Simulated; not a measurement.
LaSe (rock salt)

```yaml
crystal:
  lattice:
    - [0.00000, 3.05352, 3.05352]
    - [3.05352, 0.00000, 3.05352]
    - [3.05352, 3.05352, 0.00000]
  atoms:
    - { symbol: La, position: [0.00000, 0.00000, 0.00000] }
    - { symbol: Se, position: [0.50000, 0.50000, 0.50000] }
```

E(V) scan at fixed shape, V₀ the volume above. Symmetry pins the atoms to their sites.

Computed with r2SCAN (plane waves to 500 eV, PAW, scalar-relativistic). k mesh 13×13×13 (Γ-centred), Fermi-Dirac smearing 0.05 eV. Energies are smeared free energies. Compression counts positive. LaSe is run without spin polarisation. LaSe was relaxed with its symmetry unable to fall. The zero of ΔE is the relaxed starting cell. The last digit holds for this mesh only.

```csv
V (Å³/atom),ΔE (meV/atom)
23.916,226.3
25.054,withheld
26.193,48.0
27.332,11.1
28.471,0.0
29.610,9.6
30.749,35.8
31.887,75.2
33.026,125.3
```

Q: Fit a third-order Birch-Murnaghan form (E₀, V₀, B₀, B₀′ free) to the given rows and predict ΔE at V = 25.054.

A: Least squares on the 8 given rows: ΔE = E₀ + (9V₀B₀/16)·y²·[2 + (B₀′ − 4)y], y = (V₀/V)^(2/3) − 1, with V₀ = 28.471 Å³/atom, B₀ = 72.30 GPa (160.2 GPa = 1 eV/Å³; the term in eV is multiplied by 1000), B₀′ = 4.49, E₀ = 0.04 meV/atom; root-mean-square residual 0.04 meV/atom. At 25.054 the fit gives 117.0 meV/atom; the calculation gives 117.1 meV/atom, so the interpolation is off by -0.1 (-0.1 %). For the pressure the fit gives 12.3 GPa against the computed 12.3 GPa.

(A scan under strain: stresses follow from slopes of the energy per volume, elastic moduli from its curvatures.)
